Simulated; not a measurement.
LuIn3 (Cu3Au type) was relaxed and computed twice (plane waves, PAW), once with PBEsol and once with r²SCAN.

```
                                                        run 1                                                                      run 2
--------------------  ---------------------------------------  -------------------------------------------------------------------------
cell                  a = b = c = 4.561 Å, α = β = γ = 90.00°  a = 4.521 Å, b = 4.521 Å, c = 4.521 Å, α = 90.00°, β = 90.00°, γ = 90.00°
ΔH_f (eV/atom)                                          -0.43                                                                      -0.38
B₀ by P(V) fit (GPa)                                     64.1                                                                       65.0
```

Problem. Which run used which functional?

Solution. Run 1 is r²SCAN, run 2 is PBEsol.

Standing as an ambient phase not checked: LuIn3, Cu3Au type. All cells were relaxed under the symmetry of their starts (and spin orders); stability against distortions was not tested throughout. Spin–orbit coupling is left out wherever it is not named.

Potentials: the later of the program's two PAW sets.

The program is a plane-wave DFT code.

Formation energies count from the lowest solids of the elements computed at the same level, not from gases.
